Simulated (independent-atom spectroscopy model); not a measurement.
**Ion backscattering of NdScSb**

Material: NdScSb, density 6.225 g/cm³ (from a DFT-relaxed cell). Calculated for a thin film: kinematic factor at the mean atomic weight, Rutherford cross section in the laboratory frame with L'Ecuyer screening, area = atoms × cross section. Energy loss, isotope splitting and nuclear resonances are left out, resolution is ideal, and atoms about as light as the ion give no peak.

Input settings:

```yaml
task: "rbs"
elements: ["Nd", "Sc", "Sb"]
counts: [1, 1, 1]
density: 6.225   # g/cm^3
ion: "Li"
ion_energy: 2.0   # MeV
scattering_angle: 120   # deg
```

Conditions: 2 MeV ⁷Li ions, scattering angle 120°.

| energy (keV) | assignment | relative intensity | kinematic factor | cross section (b/sr) |
| --- | --- | --- | --- | --- |
| 1247 | Sc | 12.1 | 0.6234 | 2.21 |
| 1682 | Sb | 72.4 | 0.8411 | 13.2 |
| 1728 | Nd | 100.0 | 0.8641 | 18.3 |

Q: How do the shares of the listed intensity compare with the atomic fractions?

A: Nd: 54.2 % of the intensity, 33.3 % of the atoms; Sb: 39.2 % of the intensity, 33.3 % of the atoms; Sc: 6.6 % of the intensity, 33.3 % of the atoms. The Rutherford cross section grows roughly as Z².
